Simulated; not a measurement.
MgO:
```xyz
8
Lattice="5.5107 0.0000 0.0000 0.0000 5.5107 0.0000 0.0000 0.0000 3.2764" Properties=species:S:1:pos:R:3 pbc="T T T"
Mg     1.7663     3.7444     0.0000
Mg     3.7444     1.7663     0.0000
Mg     4.5217     4.5217     1.6382
Mg     0.9890     0.9890     1.6382
O      1.7445     1.7445     0.0000
O      3.7662     3.7662     0.0000
O      1.0109     4.4999     1.6382
O      4.4999     1.0109     1.6382
```

Relaxed with PBEsol.

Give the optical modes at the zone centre with their infrared activity from DFPT, PBEsol (plane waves, PAW).

Transverse frequencies, without the LO–TO term; a row sums one degenerate level.

```csv
ω (cm⁻¹),degeneracy,IR ((D/Å)²/amu),activity,symmetry
103,1,0.00,IR-inactive,B1g
152,2,0.00,IR-inactive,Eg
260,1,0.00,IR-inactive,B1u
305,1,0.00,IR-inactive,A1g
356,2,8.01,IR,Eu
356,1,0.00,IR-inactive,A2g
376,1,0.00,IR-inactive,B1g
456,1,0.00,IR-inactive,A2g
463,2,22.55,IR,Eu
466,1,0.00,IR-inactive,B2g
515,2,32.49,IR,Eu
542,2,0.00,IR-inactive,Eg
550,1,0.00,IR-inactive,B1u
555,1,30.45,IR,A2u
566,1,0.00,IR-inactive,A1g
602,1,0.00,IR-inactive,B2g
```

How high does the top mode go among those that the LO–TO term moves?

679 cm⁻¹ for q along x, 679 cm⁻¹ for q along y, 727 cm⁻¹ for q along z.

Space group P4_2/mnm. The start of the workflow was typed in or built on a structure type; neither database checked (COD, Materials Project) lists it. It is not the phase usual at ambient conditions (space group No. 225). Symmetry was held in the PBEsol relaxation; its stability against distortions is not shown here.

Potentials: the earlier of the program's two PAW sets. The files were generated under PBE; for other functionals the program regenerates the frozen cores, and for LDA and PBEsol the local potential too.
